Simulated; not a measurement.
Elastic constants of RbH at 1.4 GPa (stress–strain coefficients): input and output

The calculation used DFT LDA, scalar-relativistic, plane waves, PAW.

Launched with:
```bash
dft run input.yaml --threads 1 --pin off --max-ram 1228MiB --backend cpu --events-out ev --progress --plain --runs-dir out
```

Input (bare energies are in eV):
```yaml
crystal:
  lattice:
    - [0.0, 2.8154, 2.8154]
    - [2.8154, 0.0, 2.8154]
    - [2.8154, 2.8154, 0.0]
  atoms:
    - { symbol: Rb, position: [0.0, 0.0, 0.0] }
    - { symbol: H, position: [0.5, 0.5, 0.5] }
basis:
  ecutwfc: 420
kpoints:
  mp_grid: { grid: [8, 8, 8] }
hamiltonian:
  xc: lda
scf:
  occupations: { method: fixed }
output:
  forces: true
  stress: true
  eigenvalues: true
elastic:
  mode: relaxed_ion
  stencil: two_point
```

From the output:
```
--- Elastic constants: 2 strain directions × 2 members + reference (group order 48) ---
  dense FFT box of the reference and of every strained cell: 27×27×27
  strains applied: 11, 23; error gains: componentwise 1.00 (the most a stress slope's error grows in a printed constant), spectral 1.73 (1 for all six strains in a standard setting)
  C = ∂σ_k/∂η_j (tension-positive GPa; Voigt order 11 22 33 23 13 12):
        48.392      5.654      5.654      0.000      0.000     -0.000
         5.654     48.392      5.654     -0.000      0.000     -0.000
         5.654      5.654     48.392     -0.000     -0.000     -0.000
        -0.000     -0.000      0.000      6.854     -0.000     -0.000
        -0.000     -0.000      0.000      0.000      6.854     -0.000
         0.000     -0.000      0.000     -0.000     -0.000      6.854
  reference stress σ⁰ (GPa):     -1.407     -1.407     -1.407     -0.000     -0.000      0.000
  C* (energy form; C + prestress term) asymmetry max|C*_kj − C*_jk| = 8.882e-16 GPa — a small one proves nothing (zero by symmetry where the batch's group is 432, −43m or m−3m); a large one is finite-difference/SCF noise where every solve ...
  moduli (Voigt/Reuss/Hill, GPa): K = 19.90/19.90/19.90   G = 12.66/9.41/11.04   E = 27.94   ν = 0.266
  mechanically stable: yes (min eigenvalue of sym C = 6.85 GPa)
  strain η (Voigt 11):  stress-route row diagonal C_11 = 48.39 GPa, energy-path curvature d²(F+E_count+ΔE)/dδ²/Ω₀ = 48.35 GPa
         δ    σ_11 (GPa) F (eV) n_scf n_hpsi n_pw
    -2.000e-3      -1.5050       -3186.7685927       6    9569    893   relax 0 steps, max|allowed force component| 1.97e-31 eV/Å
     2.000e-3      -1.3115       -3186.7701594       4    8061    893   relax 0 steps, max|allowed force component| 2.47e-31 eV/Å
  strain η (Voigt 23):  stress-route row diagonal C_44 = 6.85 GPa, energy-path curvature d²(F+E_count+ΔE)/dδ²/Ω₀ = 7.53 GPa
         δ    σ_23 (GPa) F (eV) n_scf n_hpsi n_pw
    -2.000e-3      -0.0137       -3186.7693972       6   15115    893   relax 0 steps, max|allowed force component| 1.92e-30 eV/Å
     2.000e-3       0.0137       -3186.7693972       4   12617    893   relax 0 steps, max|allowed force component| 5.21e-30 eV/Å
```

The cell is the ideal cubic rocksalt prototype.

The LDA elastic-constant run behind this (2 atoms in its input) took 12 s on one thread (processor not recorded). The program was a development build.
